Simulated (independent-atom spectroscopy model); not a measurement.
Model calculation of the angle-resolved photoelectron peak ratio of a uniform film on a substrate, with effective attenuation lengths from TPP-2M inelastic mean free paths (nominal band gaps) corrected for elastic scattering by the single-scattering albedo, Dirac-Hartree-Slater cross sections, magic-angle geometry in the dipole approximation. Angles are from the surface normal. Film Ni (8.38 g/cm³) on SiC (3.21 g/cm³), photon energy 1253.6 eV, peaks Ni 2p3/2 (film) and C 1s (substrate).

Attenuation lengths: 0.592 nm for the film peak in the film, 1.21 nm for the substrate peak in the film and 1.93 nm in the substrate.

Task: The model is R = R∞·[1 − exp(−d/(L_f cos θ))]/exp(−d/(L_s cos θ)), with L_f and L_s the lengths of the film and substrate peaks in the film, and R∞ = 7.493 the ratio of the two bulk signals. How thick is the film?

```
emission angle (°)  film/substrate ratio
                 0                  21.7
                10                  22.1
                20                  23.7
                30                  26.7
                40                  32.5
                45                  37.3
                50                  44.4
                55                  55.7
```

Result: d = 1.4 nm. At normal emission 1 − exp(−d/L_f) = 0.906 and exp(−d/L_s) = 0.313, which gives R ≈ 21.7.
